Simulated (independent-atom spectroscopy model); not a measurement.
**X-ray reflectivity of CaF₂ / VO₂ / SiC**

Calculated: specular X-ray reflectivity by Parratt recursion with Névot-Croce roughness and Henke factors; no beam divergence or background; θ is the grazing angle of incidence, not 2θ. Photon energy 6930.3 eV; layers from the top.

```
layer  density (g/cm³)  thickness (nm)  roughness of its top (nm)
 CaF₂             2.88            10.5                       0.83
  VO₂             3.96            2.09                        0.7
  SiC             3.21       substrate                        0.7
```

(θ (°), log₁₀ R): (0.100, -0.02), (0.150, -0.03), (0.200, -0.04), (0.250, -0.07), (0.300, -0.23), (0.350, -1.31), (0.400, -1.81), (0.450, -2.04), (0.500, -2.12), (0.550, -2.19), (0.600, -2.30), (0.650, -2.49), (0.700, -2.76), (0.750, -3.14), (0.800, -3.60), (0.850, -3.82), (0.900, -3.64), (0.950, -3.50), (1.000, -3.47), (1.050, -3.55), (1.100, -3.72), (1.150, -4.02), (1.200, -4.47), (1.250, -5.15), (1.300, -5.16), (1.350, -4.75), (1.400, -4.57), (1.450, -4.54), (1.500, -4.63), (1.550, -4.82), (1.600, -5.14), (1.650, -5.64), (1.700, -6.45), (1.750, -6.32), (1.800, -5.88), (1.850, -5.71), (1.900, -5.70), (1.950, -5.80), (2.000, -6.00), (2.050, -6.31), (2.100, -6.76), (2.150, -7.34), (2.200, -7.49), (2.250, -7.24), (2.300, -7.11), (2.350, -7.11), (2.400, -7.19), (2.450, -7.34), (2.500, -7.54), (2.550, -7.77), (2.600, -8.03), (2.650, -8.36), (2.700, -8.77)

The reflectivity stays below one half from 0.35° on. Away from its ends the grid shows 4 minima deeper than 0.02 in log₁₀ R, and log₁₀ R is -8.8 at 2.7°.
